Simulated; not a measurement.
EuS (rock salt, Fm-3m) under volume change, plane-wave PAW PBEsol, scaled uniformly.

| V (Å³/atom) | E − E(relaxed) (meV/atom) | P (GPa) |
|---|---|---|
| 21.341 | 42.7 | 7.17 |
| 22.044 | 17.7 | 4.32 |
| 22.748 | 4.1 | 1.94 |
| 23.452 | 0.0 | 0.00 |
| 24.155 | 3.6 | -1.60 |
| 24.859 | 13.8 | -3.01 |
| 25.562 | 29.8 | -4.23 |

### Question
What does a third-order Birch–Murnaghan fit give for V₀, B₀ and B′?

### Answer
V₀ = 23.45 Å³/atom, B₀ = 60.1 GPa, B′ = 4.9.

Symmetry was held in the PBEsol relaxation. Spin order of the final state: ferromagnetic, chosen from 3 collinear starts compared on coarse meshes (ties went to the first, and starts can fall back to one state), not a proven ground state. Caveat: open 4f shells can settle in a state that is not the lowest. No Hubbard U is applied. Scalar-relativistic: spin–orbit coupling is off unless named, which matters more the heavier the elements.

Potentials: the later of the program's two PAW sets.
